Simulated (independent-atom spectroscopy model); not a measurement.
**X-ray reflectivity of NbN / GaAs**

Model calculation of the specular X-ray reflectivity by Parratt recursion with Névot-Croce roughness and Henke factors; no beam divergence or background; θ is the grazing angle of incidence, not 2θ. Photon energy 8047.8 eV; layers from the top.

```
layer  density (g/cm³)  thickness (nm)  roughness of its top (nm)
  NbN             7.86            2.96                       0.44
 GaAs             5.32       substrate                       0.39
```

| θ (°) | log₁₀ R |
| --- | --- |
| 0.1 | -0.01 |
| 0.15 | -0.02 |
| 0.2 | -0.03 |
| 0.25 | -0.05 |
| 0.3 | -0.10 |
| 0.35 | -0.67 |
| 0.4 | -0.96 |
| 0.45 | -1.17 |
| 0.5 | -1.35 |
| 0.55 | -1.51 |
| 0.6 | -1.65 |
| 0.65 | -1.79 |
| 0.7 | -1.92 |
| 0.75 | -2.05 |
| 0.8 | -2.18 |
| 0.85 | -2.31 |
| 0.9 | -2.44 |
| 0.95 | -2.57 |
| 1 | -2.71 |
| 1.05 | -2.85 |
| 1.1 | -3.00 |
| 1.15 | -3.15 |
| 1.2 | -3.31 |
| 1.25 | -3.48 |
| 1.3 | -3.65 |
| 1.35 | -3.83 |
| 1.4 | -4.01 |
| 1.45 | -4.18 |
| 1.5 | -4.32 |
| 1.55 | -4.43 |
| 1.6 | -4.50 |
| 1.65 | -4.52 |
| 1.7 | -4.52 |
| 1.75 | -4.51 |
| 1.8 | -4.51 |
| 1.85 | -4.50 |
| 1.9 | -4.51 |
| 1.95 | -4.52 |
| 2 | -4.54 |
| 2.05 | -4.57 |
| 2.1 | -4.62 |
| 2.15 | -4.66 |
| 2.2 | -4.72 |
| 2.25 | -4.79 |
| 2.3 | -4.86 |
| 2.35 | -4.94 |
| 2.4 | -5.04 |
| 2.45 | -5.14 |
| 2.5 | -5.25 |
| 2.55 | -5.37 |

The reflectivity stays below one half from 0.35° on. Away from its ends the grid shows 1 minimum deeper than 0.02 in log₁₀ R, and log₁₀ R is -5.4 at 2.55°.
